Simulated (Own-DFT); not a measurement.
# Shaking the atoms of twinned zincblende GaAs, 48 atoms (As24Ga24)

All numbers below are calculated, not measured. They come from Own-DFT, an in-house plane-wave density functional program, since retired, whose code no person has reviewed. Each row is one single-point run on a periodic cell that was not relaxed, without spin or spin-orbit coupling.

Settings of every run: PBE; PseudoDojo norm-conserving scalar-relativistic files; cutoff 42 hartree; 4 x 4 x 2 k mesh centred on Gamma; Fermi-Dirac smearing of 0.1 eV.

Known limits: forces on such cells moved up to 12 meV/angstrom on a denser k mesh; stress not checked against mesh or cutoff.

Cell vectors in Å: (5.653, -5.653, 0.000); (0.000, 5.653, -5.653); (11.307, 11.307, 11.307). In each run every atom was moved at random and independently from its ideal site; u is the rms move along one axis. E is the free energy for each atom above the fitted value at u = 0, and F the rms of the force components.

| run | u (Å) | E (meV/atom) | F (eV/Å) | largest force (eV/Å) | P (GPa) |
|---|---|---|---|---|---|
| 1 | 0.0286 | 12.8 | 0.381 | 1.39 | 3.56 |
| 2 | 0.0305 | ? | ? | ? | ? |
| 3 | 0.0595 | 51.5 | 0.766 | 2.41 | 4.03 |
| 4 | 0.0636 | 59.8 | 0.785 | 3.02 | 4.13 |
| 5 | 0.0646 | 67.6 | 0.888 | 3.18 | 4.33 |
| 6 | 0.0938 | 133.4 | 1.270 | 4.65 | 5.11 |
| 7 | 0.1050 | 187.1 | 1.490 | 4.84 | 6.03 |
| 8 | 0.1079 | 167.0 | 1.394 | 5.34 | 5.55 |

## Worked fit

For small independent moves the energy grows as E = (3/2) K u², with K the mean stiffness felt by one atom. The runs with u up to 0.11 Å give K = 10.2 ± 0.4 eV/Å², with residuals divided by u² + 0.0006 Å², since the noise grows with the moves. The scatter is 3.0 meV/atom at u = 0.05 Å. The forces follow F = G u with G = 13.3 eV/Å²; no force at u = 0 is resolved. G exceeds K because the moves of its neighbours add to the force on an atom, and stiffness differs between atoms. The pressure follows P = 3.35 + 211 u² GPa: at fixed volume, shortened bonds push harder than stretched ones pull.

## Withheld run

Question: what energy and rms force should run 2 give?

The fit gives 14 ± 2 meV/atom and about 0.41 eV/Å. The calculation gave 15.0 meV/atom and 0.392 eV/Å.
